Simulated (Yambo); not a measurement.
Yambo run on CsPbCl3 (space group R32, No. 155). The wavefunctions are norm-conserving PBE (stringent potentials; Quantum ESPRESSO, 88 Ry, without SOC) ones on a 2×2×2 mesh (26 occupied bands); a = b = c = 5.619 Å, α = β = γ = 89.70°.

Yambo input:

```
rim_cut
gw0
dyson
el_el_corr
HF_and_locXC
ppa
em1d
RandQpts= 1000000
RandGvec= 1 Ry
EXXRLvcs= 88 Ry
VXCRLvcs= 352 Ry
Chimod= "HARTREE"
% BndsRnXp
 5 | 587 |
%
NGsBlkXp= 7 Ry
% LongDrXp
 1.0 | 1.0 | 1.0 |
%
PPAPntXp= 27.2114 eV
% GbndRnge
 1 | 587 |
%
GTermKind= "BG"
DysSolver= "n"
ExtendOut
% QPkrange
 4 | 4 | 26 | 27 |
%
```

k points by index: 4 = Z.

Resulting energies as the program prints them:

```
#    K-point    Band    Eo [eV]    E [eV]    E-Eo [eV]    Vxc [eV]    Vnlxc [eV]    Sc|Eo [eV]    Sc|E [eV]    dSc/dw|Eo [eV]    Re(Z)    Im(Z)
#
    4    26    0.000000    -0.896537    -0.896537    -15.67459    -18.05622    1.263110    1.485091    -6.736797    0.801554    -0.001341
    4    27    2.053606    2.504991    0.451384    -10.36816    -6.379564    -3.443652    -3.537212    -5.638739    0.828348    -0.001266
```
(The two width columns are left out.) Convergence of these settings isn't established.

Geometry relaxed with PBEsol.

The structure is a Materials Project entry; no match was found in the copy of COD used, and its stability was not checked.
